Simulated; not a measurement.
How much do the gradients of InSe depend on the method?

Cell: a structure deposited in the COD, ions relaxed with PBE at fixed cell.

```cif
data_InSe
_symmetry_space_group_name_H-M 'P6_3/mmc'
_symmetry_Int_Tables_number 194
_cell_length_a 4.0500
_cell_length_b 4.0500
_cell_length_c 16.9300
_cell_angle_alpha 90.000
_cell_angle_beta 90.000
_cell_angle_gamma 120.000
loop_
_atom_site_label
_atom_site_type_symbol
_atom_site_symmetry_multiplicity
_atom_site_Wyckoff_symbol
_atom_site_fract_x
_atom_site_fract_y
_atom_site_fract_z
In In 4 f 0.3333 0.6667 0.1673
Se Se 4 f 0.3333 0.6667 0.5918
```

One atom of each set is listed.

First run. All values are calculated (DFT, PBE, plane waves and PAW, scalar-relativistic, 420 eV cutoff, Γ-centred 13×13×3 k-points, Fermi–Dirac smearing 0.05 eV), not measured.

```
site  V_zz (10²¹ V/m²)     η
  In            -10.80  0.00
  Se             -7.06  0.00
```

Second run. The same atoms and settings, except that the functional is LDA.

**Question.** Given the first result, estimate the second.

**Answer.** 

```
site    V_zz     η  change of V_zz
  In  -10.37  0.00           +0.43
  Se   -7.08  0.00           -0.02
```

The largest change of V_zz is on In, from -10.80 to -10.37. In per cent, |V_zz| changes by -4 on In, 0 on Se (all sites that start above 0.5).

Without spin–orbit coupling (the program notes it for In) the gradients can shift by some per cent, and by up to a factor of two, as the program warns.
For the first run: With a gap of 0.4 eV under a smearing of 0.05 eV the band edges are partly filled, so small gradients can hang on the smearing and the k-mesh.
For the second run: The largest force is 0.3 eV/Å, so the atoms aren't at the calculated equilibrium and relaxing them would move these values. With a gap of 0.13 eV under a smearing of 0.05 eV the band edges are partly filled, so small gradients can hang on the smearing and the k-mesh.

Cost: of two timed runs behind this (inputs of 8 atoms), the shorter needed 27 s of wall time and the longer 79 s, on one thread of Intel Xeon 6975P-C (Granite Rapids). Launch command: `dft run input.yaml --threads 1 --pin off --max-ram 3072MiB --backend cpu --events-out ev --progress --plain --runs-dir out`. The hosts were shared with other jobs. The program was a development build.
